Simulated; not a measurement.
Input and command of a plane-wave DFT calculation:

```yaml
crystal:
  lattice:
    - [0.0, -2.7273779609, 0.0]
    - [2.7273779609, 0.0, 0.0]
    - [-1.3636889804, 1.3636889804, 5.7856423529]
  atoms:
    - { symbol: Ir, position: [0.0, 0.0, 0.0] }
    - { symbol: Ir, position: [0.6666666667, 0.6666666667, 0.3333333333] }
    - { symbol: Rh, position: [0.3333333333, 0.3333333333, 0.6666666667] }
basis:
  ecutwfc: 420
kpoints:
  mp_grid: { grid: [14, 14, 14] }
hamiltonian:
  xc: pbe
scf:
  occupations: { method: gaussian, width: 0.1 }
output:
  forces: true
  stress: true
  eigenvalues: true
  populations: true
relax:
  adjacent_minimum: "off"
  f_tol: 0.01
  max_steps: 45
  cell: { stress_tol: 0.05 }
```

```bash
dft run input.yaml --threads 2 --pin off --max-ram 5120MiB --backend cpu --events-out ev --progress --plain --runs-dir out
```

Processor: Intel(R) Xeon(R) Processor @ 2.50GHz (Skylake/Cascade Lake), 2 threads, on a host shared with other jobs.

**Question.** Estimate time, memory and problem size.

**Answer.** About 2 min on 2 threads of Intel(R) Xeon(R) Processor @ 2.50GHz (Skylake/Cascade Lake), on a shared host, peak memory 0.57 GiB. It solves 31 bands at 244 k points (the mesh reduced by the symmetry that the task leaves, which can be less than the crystal's) with about 831 plane waves (on the last cell), in 37 SCF iterations over 6 ionic steps.
